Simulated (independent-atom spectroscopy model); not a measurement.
**Sc₂PbS₄: ion backscattering**

Material: Sc₂PbS₄, density 4.642 g/cm³ (from a DFT-relaxed cell). Simulated ion backscattering from a thin film (Rutherford cross sections with L'Ecuyer screening, mean atomic weights, no energy loss or resonances); ideal resolution, and atoms about as light as the ion give no peak.

Conditions: 0.2 MeV ¹H ions, scattering angle 160°.

```tsv
energy (keV)	assignment	relative intensity	kinematic factor	cross section (b/sr)
177.0	S	16.5	0.8852	8.71
183.3	Sc	14.2	0.9167	15.0
196.3	Pb	100.0	0.9813	211
```
